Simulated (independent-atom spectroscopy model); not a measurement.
**X-ray reflectivity of MoS₂ / GaAs**

Model calculation of the specular X-ray reflectivity by Parratt recursion with Névot-Croce roughness and Henke factors; no beam divergence or background; θ is the grazing angle of incidence, not 2θ. Photon energy 8047.8 eV; layers from the top.

| layer | density (g/cm³) | thickness (nm) | roughness of its top (nm) |
| --- | --- | --- | --- |
| MoS₂ | 4.74 | 1.65 | 0.13 |
| GaAs | 5.32 | substrate | 0.55 |

| θ (°) | log₁₀ R |
| --- | --- |
| 0.1 | -0.01 |
| 0.15 | -0.02 |
| 0.2 | -0.03 |
| 0.25 | -0.04 |
| 0.3 | -0.11 |
| 0.35 | -0.90 |
| 0.4 | -1.32 |
| 0.45 | -1.63 |
| 0.5 | -1.88 |
| 0.55 | -2.08 |
| 0.6 | -2.27 |
| 0.65 | -2.43 |
| 0.7 | -2.58 |
| 0.75 | -2.72 |
| 0.8 | -2.84 |
| 0.85 | -2.96 |
| 0.9 | -3.07 |
| 0.95 | -3.17 |
| 1 | -3.26 |
| 1.05 | -3.35 |
| 1.1 | -3.44 |
| 1.15 | -3.52 |
| 1.2 | -3.59 |
| 1.25 | -3.67 |
| 1.3 | -3.74 |
| 1.35 | -3.81 |
| 1.4 | -3.87 |
| 1.45 | -3.93 |
| 1.5 | -3.99 |
| 1.55 | -4.05 |
| 1.6 | -4.11 |
| 1.65 | -4.16 |
| 1.7 | -4.22 |
| 1.75 | -4.27 |
| 1.8 | -4.32 |
| 1.85 | -4.37 |
| 1.9 | -4.42 |
| 1.95 | -4.47 |
| 2 | -4.51 |
| 2.05 | -4.56 |
| 2.1 | -4.60 |
| 2.15 | -4.65 |
| 2.2 | -4.69 |
| 2.25 | -4.73 |
| 2.3 | -4.78 |
| 2.35 | -4.82 |
| 2.4 | -4.86 |
| 2.45 | -4.90 |
| 2.5 | -4.94 |
| 2.55 | -4.98 |
| 2.6 | -5.01 |
| 2.65 | -5.05 |
| 2.7 | -5.09 |
| 2.75 | -5.13 |
| 2.8 | -5.16 |
| 2.85 | -5.20 |
| 2.9 | -5.23 |
| 2.95 | -5.27 |
| 3 | -5.30 |
| 3.05 | -5.34 |

The reflectivity stays below one half from 0.35° on. Away from its ends the grid shows no minima deeper than 0.02 in log₁₀ R, and log₁₀ R is -5.3 at 3.05°.
